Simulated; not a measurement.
TiH2 and its competing phases

All numbers below come from DFT PBE, scalar-relativistic, plane waves, PAW. Settings: cutoff 420 eV, Γ-centred meshes spaced at most about 0.3 Å⁻¹, and about 0.25 Å⁻¹ or finer for metals (2π included), Gaussian smearing. No spin polarisation.

Energies over the elements count from the elements' standard structures at the same level (H₂ as a molecule), with no fitted energy shifts.

Temperature and zero-point effects are left out. With hydrogen, zero-point motion can shift formation energies by some tens of meV/atom.

The competitors are the elements and 4 reference phases of this chemical system (from databases or known types: Ti4H5, Ti4H7, TiH, TiH2), relaxed at the same level; other known phases may be missing.

The candidate was reached from: EuIn2 type (P6_3/mmc).

```cif
data_structure
_symmetry_space_group_name_H-M 'P6_3/mmc'
_symmetry_Int_Tables_number 194
_cell_length_a 2.9633
_cell_length_b 2.9633
_cell_length_c 5.5012
_cell_angle_alpha 90.000
_cell_angle_beta 90.000
_cell_angle_gamma 120.000
_cell_volume 41.84
loop_
_atom_site_label
_atom_site_type_symbol
_atom_site_symmetry_multiplicity
_atom_site_Wyckoff_symbol
_atom_site_fract_x
_atom_site_fract_y
_atom_site_fract_z
_atom_site_occupancy
Ti1 Ti 2 b 0.00000 0.00000 0.25000 1
H1 H 4 f 0.33333 0.66667 0.46153 1
```

Question: Where does it stand against these competitors?

Answer: Not the lowest form: another structure of the same formula lies lower. Its formation energy is 0.072 eV/atom. The lowest competing phase at this composition is this:

```csv
phase,space group,source,share of atoms,ΔE_f (eV/atom)
TiH2,I4/mmm (No. 139),Materials Project,1.0000,-0.494
```

The candidate lies 0.57 eV/atom above this phase. The candidate matches no cell in the subsets of the Crystallography Open Database and the Materials Project at hand. A phase this far over the hull is unlikely to be made.
